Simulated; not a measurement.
**Data sheet: SnO (DFT)**

SnO:
```
CELL_PARAMETERS angstrom
      3.86255     0.00000     0.00000
      0.00000     3.87355     0.00000
      0.00000     0.00000     5.07318
ATOMIC_POSITIONS crystal
  Sn 0.00000 0.50000 0.77148
  Sn 0.50000 0.00000 0.22852
  O  0.00000 0.00000 0.99948
  O  0.50000 0.50000 0.00052
```

Space group Pmmn (No. 59); conventional cell a = 3.8626 Å, b = 3.8735 Å, c = 5.0732 Å, α = β = γ = 90.00°.

Method: the unnamed program at the PBE level (PAW). The cell and atoms are relaxed at this level. Other levels are named where they apply.

### Cell and energy

```json
{
  "volume_per_atom": "18.98 Å³",
  "density": "5.89 g/cm³",
  "Formation energy from the elements (no fitted shifts)": "-1249 meV/atom"
}
```

### Electronic structure

```json
{
 "band_gap": "0.50 eV (indirect)",
 "valence_band_maximum": "off the standard path, at k = (-0.062, -0.036, 0.000) in fractions of the reciprocal vectors",
 "conduction_band_minimum": "at S (k = 0.500, 0.500, 0.000 in fractions of the reciprocal vectors)",
 "smallest_direct_gap_on_the_standard_path": "1.94 eV",
 "hole_effective_mass": "0.60, 4.0, 19 mₑ (principal values)"
}
```

### Mechanics

```json
{
 "Bulk modulus (Birch–Murnaghan fit)": "18.4 GPa",
 "Pressure derivative B′": "11.3"
}
```

The cell lies within 0.08 Å of space group P4/nmm, so the lower symmetry may be a remainder of the relaxation. Symmetry was held in the PBE relaxation. A crystal of weakly bound layers computed without a dispersion correction: the cell and the soft elastic constants depend strongly on that. The references are the lowest solids computed at this level, not always the standard phases (solids in place of the gases). Spin–orbit coupling is left out wherever it is not named.

Potentials: the later of the program's two PAW sets.
